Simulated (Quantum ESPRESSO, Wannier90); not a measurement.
# WS₂ monolayer: Wannier90 run

Cell from Materials Project (mp-224), symmetrised, no further relaxation. Level: PBEsol, no spin polarisation, no spin-orbit coupling; pw.x of Quantum ESPRESSO at 60 Ry with PseudoDojo potentials, 12×12×1 k-points, Wannier90. Density: 12×12×1 mesh, cold smearing 0.01 Ry. The layer is cut from the bulk entry, unrelaxed, and repeats every 17.1 Å along c. Spin-orbit coupling is left out although heavy elements are present.

Input w.win:

```
num_bands = 21
num_wann = 11
exclude_bands = 1-6
num_iter = 0
conv_tol = 1.0e-6
conv_window = 4
dis_num_iter = 1000
dis_conv_tol = 1.0e-6
dis_froz_max = 3.44
write_hr = true
write_u_matrices = true
begin projections
W: d
S: p
end projections
begin unit_cell_cart
ang
    3.1842198219    0.0000000000    0.0000000000
   -1.5921099110    2.7576152570    0.0000000000
    0.0000000000    0.0000000000   17.1199785120
end unit_cell_cart
begin atoms_frac
W   -0.3333333333  0.3333333333  0.0000000000
S    0.3333333333 -0.3333333333 -0.0911209821
S    0.3333333333 -0.3333333333  0.0911209821
end atoms_frac
mp_grid = 12 12 1
begin kpoints
0.0000000000 0.0000000000 0.0000000000
0.0000000000 0.0833333333 0.0000000000
0.0000000000 0.1666666667 0.0000000000
... (141 more lines: the 12x12x1 mesh through Gamma)
end kpoints
```

On the energy scale of pw.x, whose zero is arbitrary, the valence-band maximum lies at 0.17 eV. Lines of w_hr.dat (R1 R2 R3 m n Re Im, eV) for R = 0 and one of the shortest lattice vectors, rounded to 0.01 eV, lines under 0.02 eV left out; orbitals in order: W1 dz2, W1 dxz, W1 dyz, W1 dx2-y2, W1 dxy, S2 pz, S2 px, S2 py, S3 pz, S3 px, S3 py.

```
    0    0    0    1    1     0.02     0.00
    0    0    0    6    1     0.07     0.00
    0    0    0    7    1    -0.13     0.00
    0    0    0    8    1     0.07     0.00
    0    0    0    9    1    -0.07     0.00
    0    0    0   10    1    -0.13     0.00
    0    0    0   11    1     0.07     0.00
    0    0    0    2    2     1.27     0.00
    0    0    0    8    2    -0.04     0.00
    0    0    0   11    2     0.04     0.00
    0    0    0    3    3     1.27     0.00
    0    0    0    7    3    -0.04     0.00
    0    0    0    8    3    -0.03     0.00
    0    0    0   10    3     0.04     0.00
    0    0    0   11    3     0.03     0.00
    0    0    0    4    4     0.18     0.00
    0    0    0    6    4    -0.10     0.00
    0    0    0    7    4     0.11     0.00
    0    0    0    8    4    -0.05     0.00
    0    0    0    9    4     0.10     0.00
    0    0    0   10    4     0.11     0.00
    0    0    0   11    4    -0.05     0.00
    0    0    0    5    5     0.18     0.00
    0    0    0    6    5     0.18     0.00
    0    0    0    7    5    -0.18     0.00
    0    0    0    8    5     0.11     0.00
    0    0    0    9    5    -0.18     0.00
    0    0    0   10    5    -0.18     0.00
    0    0    0   11    5     0.11     0.00
    0    0    0    1    6     0.07     0.00
    0    0    0    4    6    -0.10     0.00
    0    0    0    5    6     0.18     0.00
    0    0    0    6    6    -1.83     0.00
    0    0    0    9    6     1.13     0.00
    0    0    0    1    7    -0.13     0.00
    0    0    0    3    7    -0.04     0.00
    0    0    0    4    7     0.11     0.00
    0    0    0    5    7    -0.18     0.00
    0    0    0    7    7    -1.60     0.00
    0    0    0   10    7    -0.47     0.00
    0    0    0    1    8     0.07     0.00
    0    0    0    2    8    -0.04     0.00
    0    0    0    3    8    -0.03     0.00
    0    0    0    4    8    -0.05     0.00
    0    0    0    5    8     0.11     0.00
    0    0    0    8    8    -1.60     0.00
    0    0    0   11    8    -0.47     0.00
    0    0    0    1    9    -0.07     0.00
    0    0    0    4    9     0.10     0.00
    0    0    0    5    9    -0.18     0.00
    0    0    0    6    9     1.13     0.00
    0    0    0    9    9    -1.83     0.00
    0    0    0    1   10    -0.13     0.00
    0    0    0    3   10     0.04     0.00
    0    0    0    4   10     0.11     0.00
    0    0    0    5   10    -0.18     0.00
    0    0    0    7   10    -0.47     0.00
    0    0    0   10   10    -1.60     0.00
    0    0    0    1   11     0.07     0.00
    0    0    0    2   11     0.04     0.00
    0    0    0    3   11     0.03     0.00
    0    0    0    4   11    -0.05     0.00
    0    0    0    5   11     0.11     0.00
    0    0    0    8   11    -0.47     0.00
    0    0    0   11   11    -1.60     0.00
   -1   -1    0    1    1    -0.37     0.00
   -1   -1    0    4    1    -0.16     0.00
   -1   -1    0    5    1     0.48     0.00
   -1   -1    0    6    1    -0.05     0.00
   -1   -1    0    8    1     0.03     0.00
   -1   -1    0    9    1     0.05     0.00
   -1   -1    0   11    1     0.03     0.00
   -1   -1    0    2    2    -0.03     0.00
   -1   -1    0    3    2    -0.45     0.00
   -1   -1    0    6    2    -0.02     0.00
   -1   -1    0    8    2     0.03     0.00
   -1   -1    0    9    2    -0.02     0.00
   -1   -1    0   11    2    -0.03     0.00
   -1   -1    0    2    3     0.21     0.00
   -1   -1    0    3    3    -0.17     0.00
   -1   -1    0    6    3    -0.06     0.00
   -1   -1    0    7    3    -0.03     0.00
   -1   -1    0    9    3    -0.06     0.00
   -1   -1    0   10    3     0.03     0.00
   -1   -1    0    1    4    -0.33     0.00
   -1   -1    0    4    4     0.10     0.00
   -1   -1    0    5    4     0.71     0.00
   -1   -1    0    6    4     0.09     0.00
   -1   -1    0    7    4    -0.03     0.00
   -1   -1    0    8    4    -0.04     0.00
   -1   -1    0    9    4    -0.09     0.00
   -1   -1    0   10    4    -0.03     0.00
   -1   -1    0   11    4    -0.04     0.00
   -1   -1    0    1    5     0.37     0.00
   -1   -1    0    4    5     0.25     0.00
   -1   -1    0    5    5    -0.46     0.00
   -1   -1    0    7    5    -0.03     0.00
   -1   -1    0   10    5    -0.03     0.00
   -1   -1    0    1    6    -0.05     0.00
   -1   -1    0    2    6     0.04     0.00
   -1   -1    0    3    6     0.05     0.00
   -1   -1    0    4    6    -0.03     0.00
   -1   -1    0    5    6    -0.09     0.00
   -1   -1    0    6    6    -0.24     0.00
   -1   -1    0    7    6     0.10     0.00
   -1   -1    0    8    6     0.04     0.00
   -1   -1    0   10    6     0.03     0.00
   -1   -1    0   11    6     0.16     0.00
   -1   -1    0    1    7    -0.02     0.00
   -1   -1    0    3    7     0.04     0.00
   -1   -1    0    5    7    -0.03     0.00
   -1   -1    0    6    7     0.02     0.00
   -1   -1    0    7    7     0.16     0.00
   -1   -1    0    8    7     0.34     0.00
   -1   -1    0    9    7     0.13     0.00
   -1   -1    0   10    7     0.13     0.00
   -1   -1    0    2    8    -0.02     0.00
   -1   -1    0    4    8    -0.05     0.00
   -1   -1    0    5    8    -0.03     0.00
   -1   -1    0    6    8    -0.11     0.00
   -1   -1    0    7    8     0.57     0.00
   -1   -1    0    8    8     0.68     0.00
   -1   -1    0    9    8     0.11     0.00
   -1   -1    0   10    8    -0.08     0.00
   -1   -1    0   11    8     0.07     0.00
   -1   -1    0    1    9     0.05     0.00
   -1   -1    0    2    9     0.04     0.00
   -1   -1    0    3    9     0.05     0.00
   -1   -1    0    4    9     0.03     0.00
   -1   -1    0    5    9     0.09     0.00
   -1   -1    0    7    9    -0.03     0.00
   -1   -1    0    8    9    -0.16     0.00
   -1   -1    0    9    9    -0.24     0.00
   -1   -1    0   10    9    -0.10     0.00
   -1   -1    0   11    9    -0.04     0.00
   -1   -1    0    1   10    -0.02     0.00
   -1   -1    0    3   10    -0.04     0.00
   -1   -1    0    5   10    -0.03     0.00
   -1   -1    0    6   10    -0.13     0.00
   -1   -1    0    7   10     0.13     0.00
   -1   -1    0    9   10    -0.02     0.00
   -1   -1    0   10   10     0.16     0.00
   -1   -1    0   11   10     0.34     0.00
   -1   -1    0    2   11     0.02     0.00
   -1   -1    0    4   11    -0.05     0.00
   -1   -1    0    5   11    -0.03     0.00
   -1   -1    0    6   11    -0.11     0.00
   -1   -1    0    7   11    -0.08     0.00
   -1   -1    0    8   11     0.07     0.00
   -1   -1    0    9   11     0.11     0.00
   -1   -1    0   10   11     0.57     0.00
   -1   -1    0   11   11     0.68     0.00
```
